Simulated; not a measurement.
Input:

Input:
```yaml
crystal:
  lattice:
    - [3.7700000986, 0.0, 0.0]
    - [-1.8850000493, 3.2649158577, 0.0]
    - [0.0, 0.0, 12.13]
  atoms:
    - { symbol: La, position: [0.0, 0.0, 0.0] }
    - { symbol: La, position: [0.0, 0.0, 0.5] }
    - { symbol: La, position: [0.3333333333, 0.6666666667, 0.25] }
    - { symbol: La, position: [0.6666666667, 0.3333333333, 0.75] }
kpoints:
  mp_grid: { grid: [10, 10, 3] }
basis: { xc_grid: 2 }
hamiltonian:
  xc: pbe
  dispersion: d3bj
  pseudopotentials: { kind: paw }
scf:
  occupations: { method: gaussian, width: 0.1 }
relax:
  f_tol: 0.02
  max_steps: 150
  cell: {}
output: { eigenvalues: true }
```

Output (shortened):

```
Pseudopotential: La, paw, valence charge 11
Functional definition: PBE
Crystal: 4 atoms, lattice volume = 149.305 Å³
Basis set: ecut = 420 eV, 2909 PW (Γ), exchange–correlation on 54×54×180 points (8 copies of the dense FFT grid, shifted against one another)
Bands: 27, of which v1, the nominal top of the filled ones, is band 22 counted from 1 (21 counted from 0)
Symmetry: 24 space group operations
Space group: P63/mmc (ITA 194), of the structure as read, at distance tolerance 5.3e-5 Å
k-points: 28 of 300
SCF iter   1: F=—  HF=-25002.026520 eV  |F-HF|=—  |Δ(HF+E_count)|=         —  Δρ=3.16e-3  dr2=1.62e-2  ethr=1.77e-3  ⟨swp⟩=6.8  Hψ=3790  notcnv=0
preconditioner: auto → Kerker (q_TF=auto, 2.226 Å⁻¹)
SCF iter   2: F=—  HF=-25002.027033 eV  |F-HF|=—  |Δ(HF+E_count)|=   5.13e-4  Δρ=1.93e-3  dr2=5.92e-3  ethr=3.68e-5  ⟨swp⟩=2.4  Hψ=1558  notcnv=0
SCF iter   3: F=—  HF=-25002.028230 eV  |F-HF|=—  |Δ(HF+E_count)|=   1.20e-3  Δρ=3.72e-4  dr2=3.08e-4  ethr=1.34e-5  ⟨swp⟩=2.6  Hψ=1328  notcnv=0
SCF iter   4: F=—  HF=-25002.028202 eV  |F-HF|=—  |Δ(HF+E_count)|=   2.75e-5  Δρ=1.02e-4  dr2=2.63e-5  ethr=6.99e-7  ⟨swp⟩=2.1  Hψ=1041  notcnv=0
SCF iter   5: F=—  HF=-25002.028246 eV  |F-HF|=—  |Δ(HF+E_count)|=   4.39e-5  Δρ=3.07e-5  dr2=1.15e-6  ethr=5.97e-8  ⟨swp⟩=2.0  Hψ=1152  notcnv=0  defer=2
SCF iter   6: F=—  HF=-25002.028247 eV  |F-HF|=—  |Δ(HF+E_count)|=   6.04e-7  Δρ=9.00e-6  dr2=1.13e-7  ethr=2.60e-9  ⟨swp⟩=2.3  Hψ=1196  notcnv=0  defer=2
SCF iter   7: F=-25002.028247 eV  HF=-25002.028247 eV  |F-HF|=1.29e-9  |Δ(HF+E_count)|=   2.48e-8  Δρ=2.29e-6  dr2=9.22e-9  ethr=2.27e-10  ⟨swp⟩=9.3  Hψ=3649  notcnv=0
SCF 1 converged in 7 iterations: F = -25002.028247 eV  dr2 = 9.22e-9
relax step   1: F+E_penalty+E_count = -25002.02824674 eV  Δ(F+E_penalty+E_count) = +0.000e0 eV  max|allowed force component| = 2.776e-17 eV/Å  Δτ_max = 0.0000 Å  P = -1.854 GPa  Ω = 149.305 Å³  (7 SCF iters, dr2 threshold 1.00e-7 eV, accepted)
Crystal: 4 atoms, lattice volume = 141.541 Å³
Basis set: ecut = 420 eV, 2787 PW (Γ), exchange–correlation on 54×54×180 points (8 copies of the dense FFT grid, shifted against one another)
iter 1 solved again at ethr=2.06e-5 eV; its pass at ethr=3.10e-3 eV (dr2=9.06e-3 eV) is discarded
SCF iter   1: F=—  HF=-25002.092836 eV  |F-HF|=—  |Δ(HF+E_count)|=         —  Δρ=2.20e-3  dr2=8.30e-3  ethr=2.06e-5  ⟨swp⟩=2.2  Hψ=5763  notcnv=0
preconditioner: auto → Kerker (q_TF=auto, 2.246 Å⁻¹)
SCF iter   2: F=—  HF=-25002.090601 eV  |F-HF|=—  |Δ(HF+E_count)|=   2.23e-3  Δρ=1.13e-3  dr2=2.21e-3  ethr=1.89e-5  ⟨swp⟩=2.3  Hψ=1022  notcnv=0
SCF iter   3: F=—  HF=-25002.089710 eV  |F-HF|=—  |Δ(HF+E_count)|=   8.91e-4  Δρ=1.18e-4  dr2=1.70e-5  ethr=5.02e-6  ⟨swp⟩=2.0  Hψ=1319  notcnv=0
SCF iter   4: F=—  HF=-25002.089740 eV  |F-HF|=—  |Δ(HF+E_count)|=   3.07e-5  Δρ=3.25e-5  dr2=4.00e-6  ethr=3.86e-8  ⟨swp⟩=2.5  Hψ=1175  notcnv=0
SCF iter   5: F=-25002.089740 eV  HF=-25002.089740 eV  |F-HF|=4.07e-8  |Δ(HF+E_count)|=   5.51e-7  Δρ=1.12e-5  dr2=2.45e-7  ethr=9.09e-10  ⟨swp⟩=8.3  Hψ=4399  notcnv=0
SCF 2 converged in 5 iterations: F = -25002.089740 eV  dr2 = 2.45e-7
relax step   2: F+E_penalty+E_count = -25002.08973990 eV  Δ(F+E_penalty+E_count) = -6.149e-2 eV  max|allowed force component| = 5.551e-17 eV/Å  Δτ_max = 0.0000 Å  P = -0.627 GPa  Ω = 141.541 Å³  energy of the carried Pulay correction = +1.770e-4 eV  (5 SCF …
Crystal: 4 atoms, lattice volume = 137.864 Å³
Basis set: ecut = 420 eV, 2727 PW (Γ), exchange–correlation on 54×54×180 points (8 copies of the dense FFT grid, shifted against one another)
iter 1 solved again at ethr=5.78e-6 eV; its pass at ethr=3.10e-3 eV (dr2=2.54e-3 eV) is discarded
SCF iter   1: F=—  HF=-25002.097825 eV  |F-HF|=—  |Δ(HF+E_count)|=         —  Δρ=1.18e-3  dr2=2.36e-3  ethr=5.78e-6  ⟨swp⟩=2.3  Hψ=5786  notcnv=0
preconditioner: auto → Kerker (q_TF=auto, 2.255 Å⁻¹)
SCF iter   2: F=—  HF=-25002.097197 eV  |F-HF|=—  |Δ(HF+E_count)|=   6.27e-4  Δρ=6.14e-4  dr2=6.40e-4  ethr=5.36e-6  ⟨swp⟩=2.0  Hψ=931  notcnv=0
SCF iter   3: F=—  HF=-25002.096941 eV  |F-HF|=—  |Δ(HF+E_count)|=   2.56e-4  Δρ=6.89e-5  dr2=6.17e-6  ethr=1.46e-6  ⟨swp⟩=2.0  Hψ=1282  notcnv=0
SCF iter   4: F=—  HF=-25002.096955 eV  |F-HF|=—  |Δ(HF+E_count)|=   1.41e-5  Δρ=1.94e-5  dr2=1.31e-6  ethr=9.09e-10  ⟨swp⟩=11.3  Hψ=4866  notcnv=0
SCF iter   5: F=-25002.096955 eV  HF=-25002.096955 eV  |F-HF|=1.06e-8  |Δ(HF+E_count)|=   1.70e-7  Δρ=6.47e-6  dr2=7.76e-8  ethr=9.09e-10  ⟨swp⟩=7.6  Hψ=3527  notcnv=0
SCF 3 converged in 5 iterations: F = -25002.096955 eV  dr2 = 7.76e-8
relax step   3: F+E_penalty+E_count = -25002.09695521 eV  Δ(F+E_penalty+E_count) = -7.215e-3 eV  max|allowed force component| = 2.197e-17 eV/Å  Δτ_max = 0.0000 Å  P = +0.028 GPa  Ω = 137.864 Å³  energy of the carried Pulay correction = +2.641e-4 eV  (5 SCF …
Crystal: 4 atoms, lattice volume = 137.864 Å³
Basis set: ecut = 420 eV, 2727 PW (Γ), exchange–correlation on 50×50×160 points (8 copies of the dense FFT grid, shifted against one another)
iter 1 solved again at ethr=1.27e-7 eV; its pass at ethr=3.10e-3 eV (dr2=5.60e-5 eV) is discarded
SCF iter   1: F=—  HF=-25002.096560 eV  |F-HF|=—  |Δ(HF+E_count)|=         —  Δρ=3.30e-5  dr2=2.68e-7  ethr=1.27e-7  ⟨swp⟩=5.2  Hψ=6343  notcnv=0
preconditioner: auto → Kerker (q_TF=auto, 2.255 Å⁻¹)
SCF iter   2: F=—  HF=-25002.096607 eV  |F-HF|=—  |Δ(HF+E_count)|=   4.73e-5  Δρ=1.80e-5  dr2=8.85e-8  ethr=6.09e-10  ⟨swp⟩=2.2  Hψ=1379  notcnv=0
SCF iter   3: F=—  HF=-25002.096607 eV  |F-HF|=—  |Δ(HF+E_count)|=   1.85e-7  Δρ=1.25e-6  dr2=2.22e-9  ethr=2.01e-10  ⟨swp⟩=2.0  Hψ=1368  notcnv=0
SCF iter   4: F=—  HF=-25002.096607 eV  |F-HF|=—  |Δ(HF+E_count)|=  2.87e-10  Δρ=5.33e-7  dr2=4.47e-10  ethr=5.05e-12  ⟨swp⟩=1.9  Hψ=855  notcnv=0
SCF iter   5: F=—  HF=-25002.096607 eV  |F-HF|=—  |Δ(HF+E_count)|=  7.64e-11  Δρ=1.43e-7  dr2=6.22e-11  ethr=1.02e-12  ⟨swp⟩=2.1  Hψ=963  notcnv=0
SCF iter   6: F=-25002.096607 eV  HF=-25002.096607 eV  |F-HF|=1.09e-11  |Δ(HF+E_count)|=  3.64e-12  Δρ=3.54e-8  dr2=3.16e-12  ethr=1.00e-12  ⟨swp⟩=5.5  Hψ=2916  notcnv=0
SCF 4 converged in 6 iterations: F = -25002.096607 eV  dr2 = 3.16e-12
relax step   4: F+E_penalty+E_count = -25002.09660746 eV  Δ(F+E_penalty+E_count) = +3.478e-4 eV  max|allowed force component| = 1.850e-17 eV/Å  Δτ_max = 0.0000 Å  P = +0.031 GPa  Ω = 137.864 Å³  stress off target by 3.68e-2 GPa  SCF on the basis re-selected …
basis re-selected at this cell: Δ(F+E_penalty+E_count) = +3.478e-4 eV, ΔP = +0.003 GPa vs the last step
the relaxation is at rest under the 24 symmetry operations that the run kept from its start: a minimum is not shown …
SCF converged after 6 iterations
Free energy (F): -25002.096607 eV
Harris-Foulkes:  -25002.096607 eV  (|F-HF|=1.09e-11)
Internal energy: -25002.060449 eV  (E = F + TS)
E sigma→0 (E₀):  -25002.078528 eV
Entropy (-TS):   -0.036159 eV (-9.040 meV/atom)
Fermi energy:    12.053451 eV
--- Per-component energies (eV) ---
  E_band       = -134.473700
  E_kinetic    = 777.449340
  E_local      = -1235.799543  (includes V_loc(G=0)·N_el)
  E_nonlocal   = 378.839405
  E_hartree    = 394.632540
  E_xc         = -559.507370
  E_vxc        = -593.328620  (∫ρ·V_xc dr)
  E_paw        = -21663.443238  (= ΣΔE_a)
  E_vpaw       = -250.899334  (= ΣTr[D̂ρ^β])
  E_aug_tail   = -0.000001  (compensation charges beyond the density's cutoff)
  E_ewald      = -3092.460523
  E_disp       = -1.771059  (pairwise vdW)
  E_smearing   = -0.036159  (= −TS)
  E_closure    = 0.000000  (closes the sum)
  Σ components = -25002.096607   (vs F -25002.096607, Δ=0.00e0)
  [band-id]    e_kinetic+e_local+e_nonlocal+2·e_hartree+e_vxc+e_vpaw+e_augmentation_tail = -134.473673   (vs E_band -134.473700, Δ=2.72e-5)
--- Forces (eV/Å), atoms counted from 1 ---
  atom   1  La     0.00000000     0.00000000     0.00000000
  atom   2  La     0.00000000     0.00000000     0.00000000
  atom   3  La     0.00000000     0.00000000     0.00000000
  atom   4  La     0.00000000     0.00000000     0.00000000
  max |Σ_I F_I| component: 6.94e-18 eV/Å
--- Stress (GPa, compression-positive) ---
        0.036813       0.000000       0.000000
        0.000000       0.036813       0.000000
        0.000000       0.000000       0.020511
  P = ⅓ Tr σ = 0.0314 GPa (0.314 kbar)
--- Band table (eV; the first three rows and the last of 28) ---
  k-point 0: bands = ["-20.7616", "-20.6301", "-20.6143", "-20.4765", "-5.3071", "-4.4867", "-4.4775", "-3.8172", "-3.8172", "-3.7091", "-3.7091", "-3.6852", "-3.6852", "-3.5729", "-3.5729", "-3.5255", "8.8773", "10.1661", "10.2350", "10.2495", "12.5790", …
  k-point 1: bands = ["-20.7434", "-20.6930", "-20.5499", "-20.4964", "-5.2022", "-4.9073", "-4.0247", "-3.8015", "-3.8015", "-3.7585", "-3.7585", "-3.6641", "-3.6347", "-3.6347", "-3.5896", "-3.5896", "9.1148", "9.7047", "10.2242", "10.3354", "12.6469", …
  k-point 2: bands = ["-20.7408", "-20.6149", "-20.5991", "-20.4674", "-5.2566", "-4.5065", "-4.4988", "-3.9463", "-3.8591", "-3.7958", "-3.7808", "-3.7382", "-3.7141", "-3.7025", "-3.5883", "-3.5484", "9.1674", "10.4271", "10.5042", "10.5174", "12.2068", …
  k-point 27: bands = ["-20.4588", "-20.4530", "-20.4291", "-20.4235", "-4.9454", "-4.9094", "-4.8998", "-4.7620", "-4.6140", "-4.5866", "-4.4291", "-4.3694", "-4.1330", "-3.9901", "-3.9364", "-3.8810", "10.8062", "10.8234", "11.3927", "11.7397", "11.7991", …
--- Relaxed structure (3 steps of the walk, 3 accepted, 1 SCFs on fresh bases) ---
  F+E_penalty+E_count = -25002.09660746 eV   max|allowed force component| = 1.850e-17 eV/Å   (the final SCF, on the basis selected at the relaxed cell)
  cell:  # Å, volume = 137.8640 Å³
    - [3.6796499741704753, 0.0, 3.815232178189278e-18]
    - [-1.8398249870852377, 3.1866703546663855, -1.9076160890946417e-18]
    - [1.227553451213968e-17, 0.0, 11.757293005109194]
  atoms:
    - { symbol: La, position: [0.0, 0.0, 0.0] }
    - { symbol: La, position: [0.0, 0.0, 0.5] }
    - { symbol: La, position: [0.33333333333333326, 0.6666666666666666, 0.25] }
    - { symbol: La, position: [0.6666666666666667, 0.33333333333333326, 0.7499999999999999] }
```

Cost: about 40 core-seconds (a rough figure) on shared cores.

Space group P6_3/mmc (dhcp (α-La type)). Symmetry was held in the PBE+D3(BJ) relaxation. The pairwise dispersion correction was not fitted to metals. Scalar-relativistic: spin–orbit coupling is off unless named, which matters more the heavier the elements.

Potentials: the later of the program's two PAW sets.

The program is a plane-wave DFT code.
